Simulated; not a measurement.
In plane-wave PAW PBE, Li₃BrO in the anti-perovskite structure (Pm-3m) relaxes to a = 3.987 Å. Br has 12 nearest neighbours from 2.82 Å (cuboctahedral); O has 6 nearest neighbours from 1.99 Å (octahedral). Its formation energy from the elements is -1.69 eV/atom, with no fitted shifts.

The Kohn–Sham gap is 4.40 eV (smallest direct gap 4.40 eV). The valence maximum lies at M and the conduction minimum at Γ. Electrons at the band edge weigh 0.43 mₑ (isotropic).

An equation-of-state fit gives a bulk modulus of 49.1 GPa.

The workflow started from a Materials Project entry (that database holds measured and hypothetical structures alike); the Crystallography Open Database files this formula in space group No. 221, but the cells were not matched. Its standing as an ambient phase is unchecked. Symmetry was held in the PBE relaxation; whether a distortion lowers the energy is not shown. The references are the lowest solids computed at this level, not always the standard phases (solids in place of the gases). Spin–orbit coupling is left out wherever it is not named.

Potentials: the later of the program's two PAW sets.
